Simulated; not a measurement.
Here is the system:

Relaxed hypothetical Be (diamond):

```xyz
4
Lattice="0.0000 4.8741 4.8741 2.4370 2.4370 4.8741 2.4370 2.4370 0.0000" Properties=species:S:1:pos:R:3 pbc="T T T"
Be     3.6556     3.6556     3.6556
Be     3.6556     6.0926     6.0926
Be     2.4370     2.4370     2.4370
Be     2.4370     4.8741     4.8741
```

The atoms are displaced by Q × the pattern below (from a DFPT mode at X = (0.5, 0.5, 0.0), largest move 1; Q in Å), at fixed cell. It is one choice among 2 degenerate patterns. (q is in reciprocal vectors of the primitive cell; the cell shown is doubled to hold the pattern.)

| atom | x | y | z |
|---|---|---|---|
| Be1 | -0.925 | 0.380 | 0.000 |
| Be2 | 0.925 | -0.380 | 0.000 |
| Be3 | 0.380 | -0.925 | 0.000 |
| Be4 | -0.380 | 0.925 | 0.000 |

The numbers are results of PBEsol (plane waves to 420 eV, PAW, scalar-relativistic), not measurements. k mesh 16×16×16 (Γ-centred), Fermi-Dirac smearing 0.05 eV. Energies are smeared free energies. With partly filled bands, energies and forces of such displacements shift with the k mesh and the smearing. Be was placed on the diamond prototype; in this space group it isn't among the measured cells at hand, so it is a hypothetical phase, unless it forms under other conditions; the measured ambient cells at hand have space group No. 194. Be was relaxed with its symmetry unable to fall. ΔE is measured from the undisplaced structure.

The scan covers Q from -0.660 to 0.660 Å in 13 points.

Task: Which space group does the distorted structure have?

Result: P2_12_12_1 (No. 19), lowered from Fd-3m.

Task: What is the energy change at Q = 0.660 Å?

Result: -2273 meV/cell.

Task: What harmonic wavenumber does the curvature at Q = 0 give?

Result: 423i cm⁻¹.

(For displaced atoms, the force is minus the slope of the energy, and its curvature is a force constant, which sets phonon frequencies.)
